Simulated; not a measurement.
A run. Input:

Input:
```yaml
crystal:
  lattice:
    - [3.9300728973, 0.0, 0.0]
    - [-1.9650364487, 3.4035429678, 0.0]
    - [0.0, 0.0, 5.1237106652]
  atoms:
    - { symbol: Ni, position: [0.0, 0.0, 0.0] }
    - { symbol: Ni, position: [0.0, 0.0, 0.5] }
    - { symbol: Sb, position: [0.3333333333, 0.6666666667, 0.25] }
    - { symbol: Sb, position: [0.6666666667, 0.3333333333, 0.75] }
kpoints:
  mp_grid: { grid: [12, 12, 8] }
  band_path:
    path:
      - [[0.0, 0.0, 0.0], [0.5, 0.0, 0.0], [0.3333333333, 0.3333333333, 0.0], [0.0, 0.0, 0.0], [0.0, 0.0, 0.5], [0.5, 0.0, 0.5], [0.3333333333, 0.3333333333, 0.5], [0.0, 0.0, 0.5]]  # Γ-M-K-Γ-A-L-H-A
      - [[0.5, 0.0, 0.5], [0.5, 0.0, 0.0]]  # L-M
      - [[0.3333333333, 0.3333333333, 0.5], [0.3333333333, 0.3333333333, 0.0]]  # H-K
    npoints: 12
hamiltonian:
  xc: r2scan
  pseudopotentials: { kind: paw }
scf:
  n_extra_bands: 8
  convergence: { dr2_threshold: 0.0000000001 }
  occupations: { method: gaussian, width: 0.05 }
checkpoint: { write: metal.run }
output:
  forces: true
  stress: true
  eigenvalues: true
  cutoff_correction: 700 eV
  dos:
    e_range: [-15.0, 12.0]
    de: 0.05
    nscf_kmesh: { grid: [18, 18, 12] }
    projected: { site_lists: { cell: [Ni, Sb] } }
```

Output (shortened):

```
Pseudopotential: Ni, paw, valence charge 18
Pseudopotential: Sb, paw, valence charge 15
Functional definition: r2SCAN
Crystal: 4 atoms, lattice volume = 68.536 Å³
Basis set: ecut = 500 eV, 1729 PW (Γ), exchange–correlation on 120×120×160 points (64 copies of the dense FFT grid, shifted against one another)
Bands: 41, of which v1, the nominal top of the filled ones, is band 33 counted from 1 (32 counted from 0)
Symmetry: 24 space group operations
Space group: P63/mmc (ITA 194), of the structure as read, at distance tolerance 4.1e-5 Å
k-points: 95 of 1152
SCF iter   1: F=—  HF=-24689.742103 eV  |F-HF|=—  |Δ(HF+E_count)|=         —  Δρ=2.88e-2  dr2=4.54e-1  dr2_τ=1.03e-1  ethr=1.77e-3  ⟨swp⟩=6.4  Hψ=15752  notcnv=0  defer=12
preconditioner: auto → Kerker (q_TF=auto, 2.711 Å⁻¹)
SCF iter   2: F=—  HF=-24689.893085 eV  |F-HF|=—  |Δ(HF+E_count)|=   1.51e-1  Δρ=2.57e-2  dr2=2.47e-1  dr2_τ=2.40e-3  ethr=6.87e-4  ⟨swp⟩=2.8  Hψ=6518  notcnv=0  defer=261
SCF iter   3: F=—  HF=-24689.856403 eV  |F-HF|=—  |Δ(HF+E_count)|=   3.67e-2  Δρ=8.28e-3  dr2=3.85e-2  dr2_τ=1.68e-4  ethr=3.74e-4  ⟨swp⟩=2.4  Hψ=5247  notcnv=0  defer=261
SCF iter   4: F=—  HF=-24689.852235 eV  |F-HF|=—  |Δ(HF+E_count)|=   4.17e-3  Δρ=2.94e-3  dr2=2.54e-3  dr2_τ=4.30e-5  ethr=5.83e-5  ⟨swp⟩=2.0  Hψ=5135  notcnv=0  defer=253
SCF iter   5: F=—  HF=-24689.852481 eV  |F-HF|=—  |Δ(HF+E_count)|=   2.46e-4  Δρ=7.95e-4  dr2=2.74e-4  dr2_τ=9.94e-6  ethr=3.85e-6  ⟨swp⟩=2.0  Hψ=6467  notcnv=0  defer=253
SCF iter   6: F=—  HF=-24689.852596 eV  |F-HF|=—  |Δ(HF+E_count)|=   1.15e-4  Δρ=8.36e-4  dr2=3.18e-4  dr2_τ=9.76e-7  ethr=4.15e-7  ⟨swp⟩=2.0  Hψ=5779  notcnv=0  defer=253
SCF iter   7: F=—  HF=-24689.852600 eV  |F-HF|=—  |Δ(HF+E_count)|=   4.86e-6  Δρ=6.27e-4  dr2=1.68e-4  dr2_τ=6.72e-7  ethr=4.15e-7  ⟨swp⟩=1.0  Hψ=3642  notcnv=0  defer=253
SCF iter   8: F=—  HF=-24689.852586 eV  |F-HF|=—  |Δ(HF+E_count)|=   1.48e-5  Δρ=1.82e-4  dr2=1.23e-5  dr2_τ=3.43e-8  ethr=2.55e-7  ⟨swp⟩=1.1  Hψ=3702  notcnv=0  defer=253
SCF iter  13: F=-24689.852582 eV  HF=-24689.852582 eV  |F-HF|=7.28e-12  |Δ(HF+E_count)|=  1.46e-11  Δρ=1.97e-7  dr2=1.37e-11  dr2_τ=3.98e-13  ethr=1.00e-12  ⟨swp⟩=3.6  Hψ=14416  notcnv=0
SCF 1 converged in 13 iterations: F = -24689.852582 eV  dr2 = 1.37e-11
NSCF: frozen V_eff on 111 k-points
NSCF: frozen V_eff on 259 k-points
SCF converged after 13 iterations
Free energy (F): -24689.852582 eV
Harris-Foulkes:  -24689.852582 eV  (|F-HF|=7.28e-12)
Internal energy: -24689.851070 eV  (E = F + TS)
E sigma→0 (E₀):  -24689.851826 eV
Entropy (-TS):   -0.001512 eV (-0.378 meV/atom)
Estimated correction to a cutoff of 700 eV: -0.005050 eV
Fermi energy:    15.220194 eV
--- Per-component energies (eV) ---
  E_band       = -933.365852
  E_kinetic    = 985.986990
  E_local      = -11101.441347  (includes V_loc(G=0)·N_el)
  E_nonlocal   = 2020.188079
  E_hartree    = 4866.451938
  E_xc         = -413.355597
  E_vxc        = -441.230645  (∫ρ·V_xc dr)
  E_paw        = -12506.673196  (= ΣΔE_a)
  E_vpaw       = -2160.981148  (= ΣTr[D̂ρ^β])
  E_aug_tail   = 0.000459  (compensation charges beyond the density's cutoff)
  E_vtau       = 31.207573  (kinetic-family band-sum trace: ∫τ·v_τ [+ j·A + Jᵃ·Aᵃ] dr)
  E_ewald      = -8541.420334
  E_core_change = 0.411937  (= ΣΔE_core)
  E_smearing   = -0.001512  (= −TS)
  E_closure    =  0.000000  (closes the sum)
  Σ components = -24689.852582   (vs F -24689.852582, Δ=0.00e0)
  [band-id]    e_kinetic+e_local+e_nonlocal+2·e_hartree+e_vxc+e_vpaw+e_augmentation_tail+e_vtau = -933.366163   (vs E_band -933.365852, Δ=-3.11e-4)
--- Forces (eV/Å), atoms counted from 1 ---
  atom   1  Ni     0.00000000     0.00000000     0.00000000
  atom   2  Ni     0.00000000     0.00000000     0.00000000
  atom   3  Sb     0.00000000     0.00000000     0.00000000
  atom   4  Sb     0.00000000     0.00000000     0.00000000
  max |Σ_I F_I| component: 9.25e-18 eV/Å
--- Stress (GPa, compression-positive) ---
        0.003062       0.000000       0.000000
        0.000000       0.003062       0.000000
        0.000000       0.000000       0.002879
  P = ⅓ Tr σ = 0.0030 GPa (0.030 kbar)
--- Band table (eV; the first three rows and the last of 95) ---
  k-point 0: bands = ["-91.7726", "-91.7645", "-50.7411", "-50.7411", "-50.7325", "-50.7325", "-50.7065", "-50.6168", "-14.9433", "-14.9433", "-14.9197", "-14.9020", "-14.8796", "-14.8796", "-14.8794", "-14.8794", "-14.8768", "-14.8768", "1.6045", "6.4688", …
  k-point 1: bands = ["-91.7722", "-91.7649", "-50.7408", "-50.7408", "-50.7329", "-50.7329", "-50.7032", "-50.6202", "-14.9420", "-14.9420", "-14.9190", "-14.9026", "-14.8881", "-14.8881", "-14.8783", "-14.8783", "-14.8706", "-14.8706", "1.6984", "5.8553", …
  k-point 2: bands = ["-91.7714", "-91.7657", "-50.7399", "-50.7399", "-50.7338", "-50.7338", "-50.6934", "-50.6300", "-14.9381", "-14.9381", "-14.9169", "-14.9043", "-14.8996", "-14.8996", "-14.8751", "-14.8751", "-14.8664", "-14.8664", "1.9792", "4.8469", …
  k-point 94: bands = ["-91.7685", "-91.7685", "-50.7373", "-50.7373", "-50.7371", "-50.7371", "-50.6617", "-50.6617", "-14.9324", "-14.9324", "-14.9152", "-14.9152", "-14.8825", "-14.8825", "-14.8702", "-14.8702", "-14.8695", "-14.8695", "5.2512", "5.2512", …
```

Cost: about 70 core-seconds (a rough figure) on shared cores.

Space group P6_3/mmc (NiAs type). The cell was relaxed with r²SCAN under the symmetry of its start; of distortions, only those at the zone centre were tested. No spin polarisation was allowed. Spin–orbit coupling is left out wherever it is not named.

Potentials: the later of the program's two PAW sets.

The program is a plane-wave DFT code.
